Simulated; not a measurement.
A run. Input:

Input:
```yaml
crystal:
  lattice:
    - [-2.0388649292, 2.8545825875, 4.3748302647]
    - [2.0388649292, -2.8545825875, 4.3748302647]
    - [2.0388649292, 2.8545825875, -4.3748302647]
  atoms:
    - { symbol: Y, position: [0.7105451613, 0.2105451613, 0.5] }
    - { symbol: Y, position: [0.2894548387, 0.7894548387, 0.5] }
    - { symbol: Al, position: [0.0, 0.0, 0.0] }
    - { symbol: Si, position: [0.2895647113, 0.5, 0.7895647113] }
    - { symbol: Si, position: [0.7104352887, 0.5, 0.2104352887] }
kpoints:
  mp_grid: { grid: [12, 12, 12] }
hamiltonian:
  xc: r2scan
  pseudopotentials: { paw: { folder: ./paw }, kind: paw }
scf:
  occupations: { method: gaussian, width: 0.05 }
relax:
  f_tol: 0.01
  max_steps: 60
  cell: { stress_tol: 0.008 }
output: { eigenvalues: true }
```

Output (shortened):

```
Pseudopotential: Y, paw, valence charge 11
Pseudopotential: Al, paw, valence charge 3
Pseudopotential: Si, paw, valence charge 4
Functional definition: r2SCAN
Crystal: 5 atoms, lattice volume = 101.848 Å³
Basis set: ecut = 500 eV, 2587 PW (Γ), exchange–correlation on 180×180×180 points (64 copies of the dense FFT grid, shifted against one another)
Bands: 22, of which v1, the nominal top of the filled ones, is band 17 counted from 1 (16 counted from 0)
Symmetry: 8 space group operations
Space group: Immm (ITA 71), of the structure as read, at distance tolerance 4.7e-5 Å
k-points: 280 of 1728
iter 1 solved again at ethr=1.92e-3 eV; its pass at ethr=3.10e-3 eV (dr2=6.32e-1 eV) is discarded
SCF iter   1: F=—  HF=-9541.707564 eV  |F-HF|=—  |Δ(HF+E_count)|=         —  Δρ=2.35e-2  dr2=6.34e-1  dr2_τ=2.38e-2  ethr=1.92e-3  ⟨swp⟩=1.0  Hψ=41325  notcnv=0
preconditioner: auto → Kerker (q_TF=auto, 2.261 Å⁻¹)
SCF iter   2: F=—  HF=-9541.945052 eV  |F-HF|=—  |Δ(HF+E_count)|=   2.37e-1  Δρ=1.60e-2  dr2=2.93e-1  dr2_τ=1.66e-3  ethr=1.92e-3  ⟨swp⟩=3.0  Hψ=10029  notcnv=0
SCF iter   3: F=—  HF=-9541.952783 eV  |F-HF|=—  |Δ(HF+E_count)|=   7.73e-3  Δρ=1.95e-3  dr2=3.61e-3  dr2_τ=1.05e-3  ethr=8.89e-4  ⟨swp⟩=2.4  Hψ=9991  notcnv=0  defer=1
SCF iter   4: F=—  HF=-9541.953962 eV  |F-HF|=—  |Δ(HF+E_count)|=   1.18e-3  Δρ=7.22e-4  dr2=5.05e-4  dr2_τ=1.70e-5  ethr=1.09e-5  ⟨swp⟩=2.3  Hψ=9919  notcnv=0  defer=3
SCF iter   5: F=—  HF=-9541.954053 eV  |F-HF|=—  |Δ(HF+E_count)|=   9.19e-5  Δρ=2.53e-4  dr2=6.30e-5  dr2_τ=1.60e-6  ethr=1.53e-6  ⟨swp⟩=2.5  Hψ=8360  notcnv=0  defer=3
SCF iter   6: F=—  HF=-9541.954028 eV  |F-HF|=—  |Δ(HF+E_count)|=   2.57e-5  Δρ=5.47e-5  dr2=3.72e-6  dr2_τ=7.17e-8  ethr=1.91e-7  ⟨swp⟩=2.0  Hψ=8349  notcnv=0  defer=3
SCF iter   7: F=—  HF=-9541.954030 eV  |F-HF|=—  |Δ(HF+E_count)|=   2.33e-6  Δρ=1.37e-5  dr2=3.66e-7  dr2_τ=4.45e-9  ethr=1.13e-8  ⟨swp⟩=2.0  Hψ=8458  notcnv=0  defer=3
SCF iter   8: F=-9541.954030 eV  HF=-9541.954030 eV  |F-HF|=6.83e-9  |Δ(HF+E_count)|=   1.20e-7  Δρ=3.90e-6  dr2=3.17e-8  dr2_τ=1.74e-9  ethr=3.03e-10  ⟨swp⟩=7.2  Hψ=27213  notcnv=0
SCF 1 converged in 8 iterations: F = -9541.954030 eV  dr2 = 3.17e-8
relax step   1: F+E_penalty+E_count = -9541.95403023 eV  Δ(F+E_penalty+E_count) = +0.000e0 eV  max|allowed force component| = 2.240e-2 eV/Å  Δτ_max = 0.0000 Å  P = -0.034 GPa  Ω = 101.848 Å³  (8 SCF iters, dr2 threshold 1.00e-7 eV, accepted)
Crystal: 5 atoms, lattice volume = 101.835 Å³
iter 1 solved again at ethr=2.04e-8 eV; its pass at ethr=3.10e-3 eV (dr2=6.73e-6 eV) is discarded
SCF iter   1: F=—  HF=-9541.954041 eV  |F-HF|=—  |Δ(HF+E_count)|=         —  Δρ=7.97e-5  dr2=9.14e-6  dr2_τ=5.06e-5  ethr=2.04e-8  ⟨swp⟩=3.6  Hψ=41893  notcnv=0
preconditioner: auto → Kerker (q_TF=auto, 2.261 Å⁻¹)
SCF iter   2: F=—  HF=-9541.954078 eV  |F-HF|=—  |Δ(HF+E_count)|=   3.63e-5  Δρ=4.56e-5  dr2=2.88e-6  dr2_τ=6.92e-8  ethr=2.04e-8  ⟨swp⟩=2.0  Hψ=10794  notcnv=0
SCF iter   3: F=—  HF=-9541.954077 eV  |F-HF|=—  |Δ(HF+E_count)|=   3.11e-7  Δρ=1.18e-5  dr2=1.82e-7  dr2_τ=1.61e-8  ethr=8.74e-9  ⟨swp⟩=2.1  Hψ=8225  notcnv=0
SCF iter   4: F=—  HF=-9541.954077 eV  |F-HF|=—  |Δ(HF+E_count)|=   6.16e-8  Δρ=5.47e-6  dr2=3.15e-8  dr2_τ=2.61e-9  ethr=9.51e-11  ⟨swp⟩=5.2  Hψ=22520  notcnv=0
SCF iter   5: F=-9541.954077 eV  HF=-9541.954077 eV  |F-HF|=2.64e-10  |Δ(HF+E_count)|=   1.70e-8  Δρ=8.50e-7  dr2=1.30e-9  dr2_τ=5.16e-11  ethr=9.51e-11  ⟨swp⟩=4.1  Hψ=19400  notcnv=0
SCF 2 converged in 5 iterations: F = -9541.954077 eV  dr2 = 1.30e-9
relax step   2: F+E_penalty+E_count = -9541.95407749 eV  Δ(F+E_penalty+E_count) = -4.726e-5 eV  max|allowed force component| = 9.194e-3 eV/Å  Δτ_max = 0.0011 Å  P = -0.023 GPa  Ω = 101.835 Å³  energy of the carried Pulay correction = +2.200e-6 eV  (5 SCF …
Crystal: 5 atoms, lattice volume = 101.806 Å³
Basis set: ecut = 500 eV, 2579 PW (Γ), exchange–correlation on 180×180×180 points (64 copies of the dense FFT grid, shifted against one another)
iter 1 solved again at ethr=8.81e-9 eV; its pass at ethr=3.10e-3 eV (dr2=2.91e-6 eV) is discarded
SCF iter   1: F=—  HF=-9541.954091 eV  |F-HF|=—  |Δ(HF+E_count)|=         —  Δρ=3.64e-5  dr2=3.22e-6  dr2_τ=8.15e-6  ethr=8.81e-9  ⟨swp⟩=2.2  Hψ=38549  notcnv=0
preconditioner: auto → Kerker (q_TF=auto, 2.261 Å⁻¹)
SCF iter   2: F=—  HF=-9541.954099 eV  |F-HF|=—  |Δ(HF+E_count)|=   8.20e-6  Δρ=2.18e-5  dr2=1.10e-6  dr2_τ=9.64e-9  ethr=8.81e-9  ⟨swp⟩=2.0  Hψ=10788  notcnv=0
SCF iter   3: F=—  HF=-9541.954099 eV  |F-HF|=—  |Δ(HF+E_count)|=   2.23e-7  Δρ=4.57e-6  dr2=2.31e-8  dr2_τ=4.79e-9  ethr=3.33e-9  ⟨swp⟩=2.0  Hψ=8131  notcnv=0
SCF iter   4: F=-9541.954099 eV  HF=-9541.954099 eV  |F-HF|=9.71e-10  |Δ(HF+E_count)|=   8.17e-9  Δρ=2.01e-6  dr2=3.83e-9  dr2_τ=2.09e-10  ethr=2.46e-11  ⟨swp⟩=4.8  Hψ=19346  notcnv=0
SCF 3 converged in 4 iterations: F = -9541.954099 eV  dr2 = 3.83e-9
relax step   3: F+E_penalty+E_count = -9541.95409867 eV  Δ(F+E_penalty+E_count) = -2.118e-5 eV  max|allowed force component| = 3.038e-3 eV/Å  Δτ_max = 0.0003 Å  P = +0.004 GPa  Ω = 101.806 Å³  energy of the carried Pulay correction = +7.346e-6 eV  (4 SCF …
Crystal: 5 atoms, lattice volume = 101.810 Å³
iter 1 solved again at ethr=1.11e-9 eV; its pass at ethr=3.10e-3 eV (dr2=3.67e-7 eV) is discarded
SCF iter   1: F=—  HF=-9541.954099 eV  |F-HF|=—  |Δ(HF+E_count)|=         —  Δρ=1.43e-5  dr2=4.05e-7  dr2_τ=1.13e-6  ethr=1.11e-9  ⟨swp⟩=2.3  Hψ=38782  notcnv=0
preconditioner: auto → Kerker (q_TF=auto, 2.261 Å⁻¹)
SCF iter   2: F=—  HF=-9541.954099 eV  |F-HF|=—  |Δ(HF+E_count)|=   9.31e-7  Δρ=8.83e-6  dr2=1.60e-7  dr2_τ=1.22e-9  ethr=1.11e-9  ⟨swp⟩=2.0  Hψ=10759  notcnv=0
SCF iter   3: F=—  HF=-9541.954099 eV  |F-HF|=—  |Δ(HF+E_count)|=   2.86e-8  Δρ=1.68e-6  dr2=2.47e-9  dr2_τ=8.18e-10  ethr=4.83e-10  ⟨swp⟩=2.0  Hψ=8145  notcnv=0
SCF iter   4: F=-9541.954099 eV  HF=-9541.954099 eV  |F-HF|=2.35e-10  |Δ(HF+E_count)|=   2.01e-9  Δρ=8.39e-7  dr2=7.03e-10  dr2_τ=3.18e-11  ethr=2.31e-12  ⟨swp⟩=4.4  Hψ=20405  notcnv=0
SCF 4 converged in 4 iterations: F = -9541.954099 eV  dr2 = 7.03e-10
relax step   4: F+E_penalty+E_count = -9541.95409947 eV  Δ(F+E_penalty+E_count) = -7.919e-7 eV  max|allowed force component| = 3.175e-4 eV/Å  Δτ_max = 0.0001 Å  P = +0.000 GPa  Ω = 101.810 Å³  energy of the carried Pulay correction = +6.701e-6 eV  (4 SCF …
Crystal: 5 atoms, lattice volume = 101.810 Å³
iter 1 solved again at ethr=2.82e-7 eV; its pass at ethr=3.10e-3 eV (dr2=9.29e-5 eV) is discarded
SCF iter   1: F=—  HF=-9541.954139 eV  |F-HF|=—  |Δ(HF+E_count)|=         —  Δρ=1.63e-6  dr2=1.34e-9  dr2_τ=1.43e-9  ethr=2.82e-7  ⟨swp⟩=3.1  Hψ=49264  notcnv=0
preconditioner: auto → Kerker (q_TF=auto, 2.261 Å⁻¹)
SCF iter   2: F=—  HF=-9541.954094 eV  |F-HF|=—  |Δ(HF+E_count)|=   4.55e-5  Δρ=9.56e-7  dr2=4.37e-10  dr2_τ=1.75e-10  ethr=4.07e-12  ⟨swp⟩=3.8  Hψ=15318  notcnv=0
SCF iter   3: F=—  HF=-9541.954094 eV  |F-HF|=—  |Δ(HF+E_count)|=  2.56e-10  Δρ=4.86e-7  dr2=1.53e-10  dr2_τ=1.76e-11  ethr=1.32e-12  ⟨swp⟩=2.1  Hψ=8807  notcnv=0
SCF iter   4: F=—  HF=-9541.954094 eV  |F-HF|=—  |Δ(HF+E_count)|=  1.04e-10  Δρ=1.18e-7  dr2=1.32e-11  dr2_τ=1.01e-12  ethr=1.00e-12  ⟨swp⟩=2.5  Hψ=8506  notcnv=0
SCF iter   5: F=-9541.954094 eV  HF=-9541.954094 eV  |F-HF|=0.00e0  |Δ(HF+E_count)|=  1.09e-11  Δρ=3.12e-8  dr2=9.23e-13  dr2_τ=1.24e-13  ethr=1.00e-12  ⟨swp⟩=4.5  Hψ=26614  notcnv=0
SCF 5 converged in 5 iterations: F = -9541.954094 eV  dr2 = 9.23e-13
relax step   5: F+E_penalty+E_count = -9541.95409367 eV  Δ(F+E_penalty+E_count) = +5.798e-6 eV  max|allowed force component| = 3.277e-4 eV/Å  Δτ_max = 0.0000 Å  P = +0.000 GPa  Ω = 101.810 Å³  stress off target by 2.21e-3 GPa  SCF on the basis re-selected at …
basis re-selected at this cell: Δ(F+E_penalty+E_count) = +5.798e-6 eV, ΔP =  0.000 GPa vs the last step
the relaxation is at rest under the 8 symmetry operations that the run kept from its start: a minimum is not shown …
SCF converged after 5 iterations
Stability not checked: this state was not tested for a lower state beside it, because too few of the mixer's solves of this state at the end of the SCF gave a …
Free energy (F): -9541.954094 eV
Harris-Foulkes:  -9541.954094 eV  (|F-HF|=0.00e0)
Internal energy: -9541.950791 eV  (E = F + TS)
E sigma→0 (E₀):  -9541.952442 eV
Entropy (-TS):   -0.003303 eV (-0.661 meV/atom)
Fermi energy:    10.129037 eV
--- Per-component energies (eV) ---
  E_band       = -182.553563
  E_kinetic    = 739.884433
  E_local      = -1205.415463  (includes V_loc(G=0)·N_el)
  E_nonlocal   = 105.277015
  E_hartree    = 408.806439
  E_xc         = -490.874397
  E_vxc        = -596.731962  (∫ρ·V_xc dr)
  E_paw        = -7174.773783  (= ΣΔE_a)
  E_vpaw       = -73.303834  (= ΣTr[D̂ρ^β])
  E_aug_tail   = 0.000040  (compensation charges beyond the density's cutoff)
  E_vtau       = 30.123351  (kinetic-family band-sum trace: ∫τ·v_τ [+ j·A + Jᵃ·Aᵃ] dr)
  E_ewald      = -1924.334195
  E_core_change = -0.520879  (= ΣΔE_core)
  E_smearing   = -0.003303  (= −TS)
  E_closure    = 0.000000  (closes the sum)
  Σ components = -9541.954094   (vs F -9541.954094, Δ=0.00e0)
  [band-id]    e_kinetic+e_local+e_nonlocal+2·e_hartree+e_vxc+e_vpaw+e_augmentation_tail+e_vtau = -182.553542   (vs E_band -182.553563, Δ=2.16e-5)
--- Forces (eV/Å), atoms counted from 1 ---
  atom   1  Y      0.00000000     0.00000000     0.00003205
  atom   2  Y      0.00000000     0.00000000    -0.00003205
  atom   3  Al     0.00000000     0.00000000     0.00000000
  atom   4  Si     0.00000000     0.00032767     0.00000000
  atom   5  Si     0.00000000    -0.00032767     0.00000000
  max |Σ_I F_I| component: 0.0 eV/Å
--- Stress (GPa, compression-positive) ---
       -0.001360       0.000000       0.000000
        0.000000       0.000136       0.000000
        0.000000       0.000000       0.002212
  P = ⅓ Tr σ = 0.0003 GPa (0.003 kbar)
--- Band table (eV; the first three rows and the last of 280) ---
  k-point 0: bands = ["-33.4691", "-33.4101", "-13.0399", "-12.9140", "-12.8516", "-12.8299", "-12.7062", "-12.6555", "-0.7694", "3.2813", "4.7768", "7.1927", "7.5538", "8.4997", "9.0617", "9.5048", "9.5456", "11.5014", "13.4804", "13.5584", "13.7117", "13.8744"]
  k-point 1: bands = ["-33.4671", "-33.4114", "-13.0279", "-12.9169", "-12.8579", "-12.8207", "-12.7225", "-12.6655", "-0.6745", "3.1061", "4.9899", "7.0159", "7.5755", "8.4714", "9.2127", "9.2957", "9.5069", "11.7220", "12.9163", "13.3960", "13.4327", "14.2337"]
  k-point 2: bands = ["-33.4616", "-33.4150", "-13.0032", "-12.9253", "-12.8620", "-12.8005", "-12.7804", "-12.6783", "-0.3995", "2.7715", "5.3261", "6.7892", "7.6331", "8.4055", "8.5278", "9.4606", "9.5613", "12.0583", "12.7593", "13.0376", "13.3201", "14.0958"]
  k-point 279: bands = ["-33.4595", "-33.4192", "-13.0663", "-13.0117", "-12.8731", "-12.7662", "-12.6873", "-12.6389", "0.1285", "3.7810", "3.8720", "4.9758", "8.0977", "8.8102", "8.9536", "11.1357", "11.1800", "11.4064", "11.8764", "12.0686", "12.2437", "12.9225"]
--- Relaxed structure (4 steps of the walk, 4 accepted, 1 SCFs on fresh bases) ---
  F+E_penalty+E_count = -9541.95409367 eV   max|allowed force component| = 3.277e-4 eV/Å   (the final SCF, on the basis selected at the relaxed cell)
  cell:  # Å, volume = 101.8098 Å³
    - [-2.0381234503989605, 2.8530946103920654, 4.377064007113913]
    - [2.0381234503989605, -2.8530946103920654, 4.377064007113913]
    - [2.0381234503989605, 2.8530946103920654, -4.377064007113913]
  atoms:
    - { symbol: Y, position: [0.7105785067977313, 0.21057850679773127, 0.49999999999999994] }
    - { symbol: Y, position: [0.2894214932022688, 0.7894214932022687, 0.5] }
    - { symbol: Al, position: [0.0, 0.0, 0.0] }
    - { symbol: Si, position: [0.2898287670199113, 0.49999999999999994, 0.7898287670199113] }
    - { symbol: Si, position: [0.7101712329800887, 0.49999999999999994, 0.2101712329800888] }
```

Cost: around 9 core-minutes (rough) on shared cores.

The workflow started from a Materials Project entry (that database holds measured and hypothetical structures alike); the Crystallography Open Database files this formula in space group No. 71, but the cells were not matched. Whether it is the stable phase at ambient conditions was not checked. The r²SCAN relaxation kept the symmetry of its start; whether a distortion lowers the energy is not shown. The run is not spin-polarised. Scalar-relativistic: spin–orbit coupling is off unless named, which matters more the heavier the elements.

Potentials: the earlier of the program's two PAW sets. The files were generated under PBE; for other functionals the program regenerates the frozen cores, and for LDA and PBEsol the local potential too.

The program is a plane-wave DFT code.
